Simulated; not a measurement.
An unnamed-code run. Input:

Unnamed-code input:
```yaml
crystal:
  lattice:
    - [-2.1617349902, 2.1617349902, 2.1617349902]
    - [2.1617349902, -2.1617349902, 2.1617349902]
    - [2.1617349902, 2.1617349902, -2.1617349902]
  atoms:
    - { symbol: Ca, position: [0.0, 0.0, 0.0] }
kpoints:
  mp_grid: { grid: [13, 13, 13] }
basis: { xc_grid: 2 }
hamiltonian:
  xc: pbesol
  pseudopotentials: { kind: paw }
scf:
  occupations: { method: gaussian, width: 0.1 }
relax:
  f_tol: 0.002
  max_steps: 60
  cell: { stress_tol: 0.004 }
output: { eigenvalues: true }
```

Output (shortened):

```
Relaxation: its limit of steps is 60 (relax.max_steps)
Pseudopotentials: kind: paw
Pseudopotential: Ca, paw, valence charge 10
Functional definition: PBEsol
Crystal: 1 atoms, lattice volume = 40.408 Å³
Basis set: ecut = 420 eV, 791 PW (Γ), exchange–correlation on 54×54×54 points (8 copies of the dense FFT grid, shifted against one another)
Bands: 9, of which v1, the nominal top of the filled ones, is band 5 counted from 1 (4 counted from 0)
Symmetry: 48 space group operations
Space group: Im-3m (ITA 229), of the structure as read, at distance tolerance 3.4e-5 Å
k-points: 84 of 2197
PAW frozen core: Ca, regenerated for the run's functional, and the local potential with it
Initial wavefunctions: pseudopotential atomic-orbital guess
Eigensolver: davidson
Functional: x = pbesol(κ = 0.804, μ = 0.12345679012345678), c = pbesol(β = 0.046)
SCF iter   1: F=—  HF=-1793.721122 eV  |F-HF|=—  |Δ(HF+E_count)|=         —  Δρ=2.38e-3  dr2=1.87e-3  ethr=1.77e-3  ⟨swp⟩=6.0  Hψ=6267  notcnv=0
all-band conjugate gradients solve this SCF's bands
preconditioner: auto → Kerker (q_TF=auto, 2.162 Å⁻¹)
SCF iter   2: F=—  HF=-1793.720544 eV  |F-HF|=—  |Δ(HF+E_count)|=   5.77e-4  Δρ=1.09e-3  dr2=3.89e-4  ethr=1.87e-5  ⟨swp⟩=2.1  Hψ=1788  notcnv=0
SCF iter   3: F=—  HF=-1793.720457 eV  |F-HF|=—  |Δ(HF+E_count)|=   8.71e-5  Δρ=2.26e-4  dr2=1.58e-5  ethr=3.89e-6  ⟨swp⟩=2.8  Hψ=1220  notcnv=0
SCF iter   4: F=—  HF=-1793.720458 eV  |F-HF|=—  |Δ(HF+E_count)|=   8.49e-7  Δρ=4.00e-5  dr2=4.12e-7  ethr=1.58e-7  ⟨swp⟩=2.6  Hψ=1189  notcnv=0
iter 5 did not close the SCF: its close was put off for the readings that it lacked (scf_convergence_deferred on its scf_iter line)
SCF iter   5: F=-1793.720458 eV  HF=-1793.720458 eV  |F-HF|=1.62e-8  |Δ(HF+E_count)|=   1.16e-8  Δρ=9.38e-6  dr2=4.53e-8  ethr=4.12e-9  ⟨swp⟩=2.0  Hψ=1155  notcnv=0
SCF iter   6: F=-1793.720458 eV  HF=-1793.720458 eV  |F-HF|=2.13e-10  |Δ(HF+E_count)|=   5.71e-9  Δρ=1.68e-6  dr2=1.30e-9  ethr=4.53e-10  ⟨swp⟩=2.0  Hψ=2646  notcnv=0
SCF 1 converged in 6 iterations: F = -1793.720458 eV  dr2 = 1.30e-9
relax step   1: F+E_penalty+E_count = -1793.72045821 eV  Δ(F+E_penalty+E_count) = +0.000e0 eV  max|allowed force component| = 0.000e0 eV/Å  Δτ_max = 0.0000 Å  P = -0.018 GPa  Ω = 40.408 Å³  (6 SCF iters, dr2 threshold 1.00e-7 eV, accepted)
density extrapolation: transplant  |δρ|_rms = 6.577e-3 e/Å³  SAD shift = 2.227e-4 e/Å³
Crystal: 1 atoms, lattice volume = 40.390 Å³
Initial density: handed on by an earlier stage of this run
Initial wavefunctions: those handed on with the density
iter 1 solved again at ethr=2.29e-10 eV; its pass at ethr=3.10e-3 eV (dr2=2.29e-8 eV) is discarded
SCF iter   1: F=—  HF=-1793.720460 eV  |F-HF|=—  |Δ(HF+E_count)|=         —  Δρ=6.74e-6  dr2=1.81e-8  ethr=2.29e-10  ⟨swp⟩=2.1  Hψ=6257  notcnv=0
preconditioner: auto → Kerker (q_TF=auto, 2.162 Å⁻¹)
SCF iter   2: F=—  HF=-1793.720460 eV  |F-HF|=—  |Δ(HF+E_count)|=   1.91e-7  Δρ=4.44e-6  dr2=7.94e-9  ethr=1.81e-10  ⟨swp⟩=1.0  Hψ=756  notcnv=0
SCF iter   3: F=-1793.720460 eV  HF=-1793.720460 eV  |F-HF|=2.18e-11  |Δ(HF+E_count)|=   1.02e-9  Δρ=4.47e-7  dr2=8.51e-11  ethr=8.00e-12  ⟨swp⟩=2.5  Hψ=2691  notcnv=0
SCF 2 converged in 3 iterations: F = -1793.720460 eV  dr2 = 8.51e-11
relax step   2: F+E_penalty+E_count = -1793.72045989 eV  Δ(F+E_penalty+E_count) = -1.685e-6 eV  max|allowed force component| = 0.000e0 eV/Å  Δτ_max = 0.0000 Å  P = -0.011 GPa  Ω = 40.390 Å³  energy of the carried Pulay correction = +9.538e-8 eV  (3 SCF iters, dr2 threshold 8.00e-10 eV, accepted)
density extrapolation: transplant  |δρ|_rms = 6.580e-3 e/Å³  SAD shift = 3.321e-4 e/Å³
Crystal: 1 atoms, lattice volume = 40.364 Å³
iter 1 solved again at ethr=6.67e-10 eV; its pass at ethr=3.10e-3 eV (dr2=6.67e-8 eV) is discarded
SCF iter   1: F=—  HF=-1793.720461 eV  |F-HF|=—  |Δ(HF+E_count)|=         —  Δρ=1.02e-5  dr2=5.43e-8  ethr=6.67e-10  ⟨swp⟩=2.0  Hψ=6245  notcnv=0
preconditioner: auto → Kerker (q_TF=auto, 2.162 Å⁻¹)
SCF iter   2: F=—  HF=-1793.720461 eV  |F-HF|=—  |Δ(HF+E_count)|=   2.05e-7  Δρ=6.87e-6  dr2=2.40e-8  ethr=5.43e-10  ⟨swp⟩=1.0  Hψ=760  notcnv=0
SCF iter   3: F=—  HF=-1793.720461 eV  |F-HF|=—  |Δ(HF+E_count)|=   1.02e-9  Δρ=7.84e-7  dr2=3.09e-10  ethr=2.40e-10  ⟨swp⟩=2.6  Hψ=1131  notcnv=0
SCF iter   4: F=-1793.720461 eV  HF=-1793.720461 eV  |F-HF|=6.14e-12  |Δ(HF+E_count)|=  3.57e-11  Δρ=1.61e-7  dr2=7.20e-12  ethr=2.87e-12  ⟨swp⟩=3.9  Hψ=2038  notcnv=0
SCF 3 converged in 4 iterations: F = -1793.720461 eV  dr2 = 7.20e-12
relax step   3: F+E_penalty+E_count = -1793.72046092 eV  Δ(F+E_penalty+E_count) = -1.026e-6 eV  max|allowed force component| = 0.000e0 eV/Å  Δτ_max = 0.0000 Å  P = +0.000 GPa  Ω = 40.364 Å³  energy of the carried Pulay correction = +2.375e-7 eV  (4 SCF iters, dr2 threshold 2.87e-10 eV, accepted)
Crystal: 1 atoms, lattice volume = 40.364 Å³
Initial wavefunctions: pseudopotential atomic-orbital guess (no wavefunctions were taken with the density)
iter 1 solved again at ethr=2.17e-8 eV; its pass at ethr=3.10e-3 eV (dr2=2.17e-6 eV) is discarded
SCF iter   1: F=—  HF=-1793.720463 eV  |F-HF|=—  |Δ(HF+E_count)|=         —  Δρ=2.30e-7  dr2=6.37e-12  ethr=2.17e-8  ⟨swp⟩=3.1  Hψ=8724  notcnv=0
preconditioner: auto → Kerker (q_TF=auto, 2.162 Å⁻¹)
SCF iter   2: F=—  HF=-1793.720461 eV  |F-HF|=—  |Δ(HF+E_count)|=   2.32e-6  Δρ=1.35e-7  dr2=4.62e-12  ethr=6.37e-14 (applied; sched 1.00e-12)  ⟨swp⟩=3.3  Hψ=1596  notcnv=0
SCF iter   3: F=—  HF=-1793.720461 eV  |F-HF|=—  |Δ(HF+E_count)|=  2.73e-12  Δρ=5.61e-8  dr2=1.27e-12  ethr=4.62e-14 (applied; sched 1.00e-12)  ⟨swp⟩=1.9  Hψ=1087  notcnv=0
SCF iter   4: F=-1793.720461 eV  HF=-1793.720461 eV  |F-HF|=4.55e-13  |Δ(HF+E_count)|=  9.09e-13  Δρ=8.96e-9  dr2=2.96e-14  ethr=1.00e-12  ⟨swp⟩=2.5  Hψ=2673  notcnv=0
SCF 4 converged in 4 iterations: F = -1793.720461 eV  dr2 = 2.96e-14
relax step   4: F+E_penalty+E_count = -1793.72046081 eV  Δ(F+E_penalty+E_count) = +1.134e-7 eV  max|allowed force component| = 0.000e0 eV/Å  Δτ_max = 0.0000 Å  P = +0.000 GPa  Ω = 40.364 Å³  stress off target by 1.95e-5 GPa  SCF on the basis re-selected at this cell (its energy is not comparable with the rows above)  (4 SCF iters)
basis re-selected at this cell: Δ(F+E_penalty+E_count) = +1.134e-7 eV, ΔP =  0.000 GPa vs the last step
SCF converged after 4 iterations
Stability not checked (too_few_readings)
Free energy (F): -1793.720461 eV
Harris-Foulkes:  -1793.720461 eV  (|F-HF|=4.55e-13)
Internal energy: -1793.711779 eV  (E = F + TS)
E sigma→0 (E₀):  -1793.716120 eV
Entropy (-TS):   -0.008682 eV (-8.682 meV/atom)
Fermi energy:    5.258041 eV
--- Per-component energies (eV) ---
  E_band       = -170.999890
  E_kinetic    = 275.641839
  E_local      = -835.528437  (includes V_loc(G=0)·N_el)
  E_nonlocal   = 64.741003
  E_hartree    = 278.641209
  E_xc         = -134.338389
  E_vxc        = -168.320844  (∫ρ·V_xc dr)
  E_paw        = -836.728884  (= ΣΔE_a)
  E_vpaw       = -64.815861  (= ΣTr[D̂ρ^β])
  E_aug_tail   = -0.000006  (compensation charges beyond the density's cutoff)
  E_ewald      = -606.258908
  E_core_change = 0.118794  (= ΣΔE_core)
  E_smearing   = -0.008682  (= −TS)
  E_closure    = 0.000000  (closes the sum)
  Σ components = -1793.720461   (vs F -1793.720461, Δ=0.00e0)
  [band-id]    e_kinetic+e_local+e_nonlocal+2·e_hartree+e_vxc+e_vpaw+e_augmentation_tail = -170.999888   (vs E_band -170.999890, Δ=2.52e-6)
--- Forces (eV/Å), atoms counted from 1 ---
  atom   1  Ca     0.00000000     0.00000000     0.00000000
  max |Σ_I F_I| component: 0.0 eV/Å
--- Stress (GPa, compression-positive) ---
        0.000019       0.000000       0.000000
        0.000000       0.000019       0.000000
        0.000000       0.000000       0.000019
  P = ⅓ Tr σ = 0.0000 GPa (0.000 kbar)
  The stress holds the Pulay correction. Without it, at fixed plane waves, as pw.x and ABINIT print it: P = -0.0008 GPa
  The stress includes an estimate of the error left by incomplete SCF convergence (largest component  0.0000 GPa; it does not cover the PAW one-centre terms).
--- Band table (eV; the first three rows and the last of 84) ---
  k-point 0: bands = ["-36.5487", "-17.5348", "-17.5348", "-17.5348", "1.0815", "7.5834", "7.5834", "7.5834", "8.6993"]
  k-point 1: bands = ["-36.5476", "-17.5446", "-17.5381", "-17.5348", "1.1928", "7.5126", "7.5400", "7.6689", "8.6141"]
  k-point 2: bands = ["-36.5446", "-17.5717", "-17.5470", "-17.5348", "1.5194", "7.3271", "7.3416", "7.9199", "8.4890"]
  k-point 83: bands = ["-36.5163", "-17.6547", "-17.6530", "-17.6530", "5.2155", "5.2710", "8.9294", "8.9294", "9.1559"]
  band table: 9 of 9 bands, residual norms ≤ 1.0e-3 eV
--- Relaxed structure (3 steps of the walk, 3 accepted, 1 SCFs on fresh bases) ---
  F+E_penalty+E_count = -1793.72046081 eV   max|allowed force component| = 0.000e0 eV/Å   (the final SCF, on the basis selected at the relaxed cell)
to start a new deck from the relaxed geometry:
  cell:  # Å, volume = 40.3637 Å³
    - [-2.1609443925851024, 2.1609443925851024, 2.1609443925851024]
    - [2.1609443925851024, -2.1609443925851024, 2.1609443925851024]
    - [2.1609443925851024, 2.1609443925851024, -2.1609443925851024]
  atoms:
    - { symbol: Ca, position: [0.0, 0.0, 0.0] }
```

Cost: about 5 core-seconds (a rough figure) on shared cores.

This is a known high-temperature phase of the composition, computed here at zero pressure and temperature. The cell was relaxed with PBEsol under the symmetry of its start; whether a distortion lowers the energy is not shown.

Potentials: the later of the program's two PAW sets.

The unnamed code is a plane-wave DFT program.
